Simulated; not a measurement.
Input file for the unnamed code:

Unnamed-code input:
```yaml
crystal:
  lattice:
    - [2.8901479553, 0.0, 0.0]
    - [-1.4450739777, 2.50294155, 0.0]
    - [0.0, 0.0, 9.705333194]
  atoms:
    - { symbol: Au, position: [0.6666666667, 0.3333333333, 0.75] }
    - { symbol: Au, position: [0.0, 0.0, 0.0] }
    - { symbol: Au, position: [0.3333333333, 0.6666666667, 0.25] }
    - { symbol: Au, position: [0.0, 0.0, 0.5] }
kpoints:
  mp_grid: { grid: [16, 16, 5] }
hamiltonian:
  xc: r2scan
  pseudopotentials: { paw: { folder: ./paw }, kind: paw }
scf:
  occupations: { method: gaussian, width: 0.1 }
relax:
  f_tol: 0.002
  max_steps: 60
  cell: { stress_tol: 0.015 }
output: { eigenvalues: true }
```

Output (shortened):

```
Relaxation: its limit of steps is 60 (relax.max_steps)
Pseudopotentials: kind: paw
Pseudopotential: Au, paw, valence charge 19
Functional definition: r2SCAN
Crystal: 4 atoms, lattice volume = 70.207 Å³
Basis set: ecut = 500 eV, 1763 PW (Γ), exchange–correlation on 96×96×288 points (64 copies of the dense FFT grid, shifted against one another)
Bands: 46, of which v1, the nominal top of the filled ones, is band 38 counted from 1 (37 counted from 0)
Symmetry: 24 space group operations
Space group: P63/mmc (ITA 194), of the structure as read, at distance tolerance 4.1e-5 Å
k-points: 90 of 1280
PAW frozen core: Au, regenerated for the run's functional
Initial density: superposition of atomic densities (chi_scale 0.1, normalization cell)
Initial wavefunctions: pseudopotential atomic-orbital guess
Eigensolver: davidson
Functional: x = r2scan, c = r2scan; τ floored in thin density (d = 2e-4 eV/Å³)
all-band conjugate gradients solve this SCF's bands
SCF 1 converged in 8 iterations: F = -52660.534988 eV  dr2 = 1.31e-8
relax step   1: F+E_penalty+E_count = -52660.53498775 eV  Δ(F+E_penalty+E_count) = +0.000e0 eV  max|allowed force component| = 4.626e-17 eV/Å  Δτ_max = 0.0000 Å  P = +0.107 GPa  Ω = 70.207 Å³  (8 SCF iters, dr2 threshold 1.00e-7 eV, accepted)
density extrapolation: transplant  |δρ|_rms = 2.701e-2 e/Å³  SAD shift = 1.257e-2 e/Å³
Crystal: 4 atoms, lattice volume = 70.308 Å³
Initial density: handed on by an earlier stage of this run
Initial wavefunctions: those handed on with the density
SCF 2 converged in 4 iterations: F = -52660.536339 eV  dr2 = 9.98e-8
relax step   2: F+E_penalty+E_count = -52660.53633936 eV  Δ(F+E_penalty+E_count) = -1.352e-3 eV  max|allowed force component| = 5.551e-17 eV/Å  Δτ_max = 0.0000 Å  P = -0.158 GPa  Ω = 70.308 Å³  energy of the carried Pulay correction = -3.655e-5 eV  (4 SCF …
density extrapolation: transplant  |δρ|_rms = 2.689e-2 e/Å³  SAD shift = 1.078e-2 e/Å³
Crystal: 4 atoms, lattice volume = 69.983 Å³
SCF 3 converged in 5 iterations: F = -52660.536279 eV  dr2 = 7.83e-8
relax step   3: F+E_penalty+E_count = -52660.53627929 eV  Δ(F+E_penalty+E_count) = +6.008e-5 eV  max|allowed force component| = 1.619e-17 eV/Å  Δτ_max = 0.0000 Å  P = +0.529 GPa  Ω = 69.983 Å³  energy of the carried Pulay correction = +8.949e-5 eV  (5 SCF …
density extrapolation: transplant  |δρ|_rms = 2.703e-2 e/Å³  SAD shift = 6.376e-3 e/Å³
Crystal: 4 atoms, lattice volume = 70.229 Å³
Basis set: ecut = 500 eV, 1775 PW (Γ), exchange–correlation on 96×96×288 points (64 copies of the dense FFT grid, shifted against one another)
SCF 4 converged in 10 iterations: F = -52660.536568 eV  dr2 = 9.10e-14
relax step   4: F+E_penalty+E_count = -52660.53656832 eV  Δ(F+E_penalty+E_count) = -2.290e-4 eV  max|allowed force component| = 3.701e-17 eV/Å  Δτ_max = 0.0000 Å  P = -0.002 GPa  Ω = 70.229 Å³  energy of the carried Pulay correction = -5.700e-6 eV  (10 SCF iters, accepted)
density extrapolation: transplant  |δρ|_rms = 2.691e-2 e/Å³  SAD shift = 2.010e-3 e/Å³
Crystal: 4 atoms, lattice volume = 70.223 Å³
SCF 5 converged in 5 iterations: F = -52660.536589 eV  dr2 = 6.50e-9
relax step   5: F+E_penalty+E_count = -52660.53658886 eV  Δ(F+E_penalty+E_count) = -2.054e-5 eV  max|allowed force component| = 1.735e-17 eV/Å  Δτ_max = 0.0000 Å  P = +0.008 GPa  Ω = 70.223 Å³  energy of the carried Pulay correction = -2.778e-6 eV  (5 SCF …
Crystal: 4 atoms, lattice volume = 70.223 Å³
Initial wavefunctions: pseudopotential atomic-orbital guess (no wavefunctions were taken with the density)
SCF 6 converged in 7 iterations: F = -52660.536609 eV  dr2 = 3.02e-12
relax step   6: F+E_penalty+E_count = -52660.53660924 eV  Δ(F+E_penalty+E_count) = -2.038e-5 eV  max|allowed force component| = 1.850e-17 eV/Å  Δτ_max = 0.0000 Å  P = +0.009 GPa  Ω = 70.223 Å³  stress off target by 1.43e-2 GPa  SCF on the basis re-selected at …
SCF converged after 7 iterations
Free energy (F): -52660.536609 eV
Harris-Foulkes:  -52660.536609 eV  (|F-HF|=7.28e-12)
Internal energy: -52660.529912 eV  (E = F + TS)
E sigma→0 (E₀):  -52660.533261 eV
Entropy (-TS):   -0.006697 eV (-1.674 meV/atom)
Fermi energy:    19.544351 eV
--- Per-component energies (eV) ---
  E_band       = -962.470767
  E_kinetic    = 2314.644142
  E_local      = -7002.454984  (includes V_loc(G=0)·N_el)
  E_nonlocal   = 399.210484
  E_hartree    = 3027.966580
  E_xc         = -821.973423
  E_vxc        = -1162.227165  (∫ρ·V_xc dr)
  E_paw        = -39023.964329  (= ΣΔE_a)
  E_vpaw       = -1647.637830  (= ΣTr[D̂ρ^β])
  E_aug_tail   = 0.000368  (compensation charges beyond the density's cutoff)
  E_vtau       = 80.061086  (kinetic-family band-sum trace: ∫τ·v_τ [+ j·A + Jᵃ·Aᵃ] dr)
  E_ewald      = -11553.252958
  E_core_change = -0.705792  (= ΣΔE_core)
  E_smearing   = -0.006697  (= −TS)
  E_closure    =  0.000000  (closes the sum)
  Σ components = -52660.536609   (vs F -52660.536609, Δ=0.00e0)
--- Forces (eV/Å), atoms counted from 1 ---
  atom   1  Au     0.00000000     0.00000000     0.00000000
  atom   2  Au     0.00000000     0.00000000     0.00000000
  atom   3  Au     0.00000000     0.00000000     0.00000000
  atom   4  Au     0.00000000     0.00000000     0.00000000
  max |Σ_I F_I| component: 0.0 eV/Å
--- Stress (GPa, compression-positive) ---
        0.014279       0.000000       0.000000
        0.000000       0.014279       0.000000
        0.000000       0.000000      -0.002094
  P = ⅓ Tr σ = 0.0088 GPa (0.088 kbar)
  The stress holds the Pulay correction. Without it, at fixed plane waves, as pw.x and ABINIT print it: P = -0.0531 GPa
  The stress includes an estimate of the error left by incomplete SCF convergence (largest component  0.0000 GPa …
--- Band table (eV; the first three rows and the last of 90) ---
  k-point 0: bands = ["-88.0178", "-88.0155", "-88.0058", "-88.0035", "-38.8975", "-38.8026", "-38.7945", "-38.7289", "-38.7289", "-38.7186", "-38.7186", "-38.7083", "-38.7083", "-38.6985", "-38.6979", "-38.6979", "9.8429", "11.5821", "11.5889", "12.2407", …
  k-point 1: bands = ["-88.0176", "-88.0158", "-88.0056", "-88.0037", "-38.8927", "-38.8295", "-38.7675", "-38.7283", "-38.7283", "-38.7203", "-38.7203", "-38.7065", "-38.7065", "-38.7034", "-38.6985", "-38.6985", "9.9292", "11.0796", "11.9700", "12.2419", …
  k-point 2: bands = ["-88.0171", "-88.0164", "-88.0049", "-88.0042", "-38.8787", "-38.8569", "-38.7398", "-38.7263", "-38.7263", "-38.7234", "-38.7234", "-38.7176", "-38.7034", "-38.7034", "-38.7005", "-38.7005", "10.1824", "10.5814", "12.1677", "12.2324", …
  k-point 89: bands = ["-88.0065", "-88.0065", "-87.9968", "-87.9968", "-38.8662", "-38.8644", "-38.8560", "-38.8462", "-38.8351", "-38.8338", "-38.8144", "-38.8120", "-38.7659", "-38.7570", "-38.7510", "-38.7493", "13.3939", "13.4228", "13.6265", "13.7233", …
  band table: 46 of 46 bands, residual norms ≤ 1.0e-3 eV
--- Relaxed structure (5 steps of the walk, 4 accepted, 1 SCFs on fresh bases) ---
  F+E_penalty+E_count = -52660.53660924 eV   max|allowed force component| = 1.850e-17 eV/Å   (the final SCF, on the basis selected at the relaxed cell)
to start a new deck from the relaxed geometry:
  cell:  # Å, volume = 70.2225 Å³
    - [2.90391678553897, 2.9005063852615575e-11, 0.0]
    - [-1.4519583927946043, 2.5148657067382927, 0.0]
    - [0.0, 0.0, 9.615622551358722]
  atoms:
    - { symbol: Au, position: [0.6666666666666669, 0.3333333333333333, 0.75] }
    - { symbol: Au, position: [0.0, 0.0, 0.0] }
    - { symbol: Au, position: [0.33333333333333337, 0.6666666666666667, 0.24999999999999997] }
    - { symbol: Au, position: [0.0, 0.0, 0.49999999999999994] }
```

Cost: around 2.2 core-minutes (rough) on shared cores.

Space group P6_3/mmc (dhcp (α-La type)). The start of the workflow was typed in or built on a structure type; the Crystallography Open Database files this formula in space group No. 194, but the cells were not matched. It is not the phase usual at ambient conditions (space group No. 225). The r²SCAN relaxation kept the symmetry of its start; whether a distortion lowers the energy is not shown. Spin–orbit coupling is left out wherever it is not named.

Potentials: the earlier of the program's two PAW sets. The files were generated under PBE; for other functionals the program regenerates the frozen cores, and for LDA and PBEsol the local potential too.

The unnamed code is a plane-wave DFT program.
